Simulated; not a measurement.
H (P6_3/mmc) was relaxed and computed twice (plane waves, PAW), once with PBE+D3(BJ) and once with r²SCAN+D4.

```tsv
	run 1	run 2
cell	a = b = 3.4222 Å, c = 5.0362 Å, α = β = 90.00°, γ = 120.00°	a = 3.4840 Å, b = 3.4840 Å, c = 5.3538 Å, α = 90.00°, β = 90.00°, γ = 120.00°
gap (eV)	8.64	9.52
```

Problem. Which run used which functional?

Solution. Run 1 is PBE+D3(BJ), run 2 is r²SCAN+D4.

Gas or liquid at ambient conditions: H, P6_3/mmc (H on 4f). All cells were relaxed under the symmetry of their starts (and spin orders); stability against distortions was not tested throughout.

Potentials: the later of the program's two PAW sets.

The program is a plane-wave DFT code.
